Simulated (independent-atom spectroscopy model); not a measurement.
## Electron backscattering and penetration of LuCo₄B₄

Material: LuCo₄B₄, density 8.788 g/cm³ (from a DFT-relaxed cell). Simulated by single-scattering Monte Carlo in a thick homogeneous target (6000 tracks per energy, so values carry statistical noise): Dirac partial-wave elastic cross sections of free atoms and continuous slowing down by the Joy-Luo formula, without straggling or secondary electrons. Tracks are followed down to 3 % of the beam energy or 100 eV, whichever is larger.

Beam tilt 70° from the normal.

```tsv
beam (keV)	backscatter coefficient	mean exit energy / beam energy	depth holding 99 % of tracks (nm)	median deposition depth (nm)	radius holding 90 % of exits (nm)
3	0.57	0.77	46	9.8	29
15	0.60	0.82	570	140	350
50	0.63	0.84	4300	1100	2500
```

Run: 1.4 s of CPU time on 1 thread of Intel(R) Xeon(R) Processor @ 2.60GHz (shared host), peak memory 0.87 GiB.
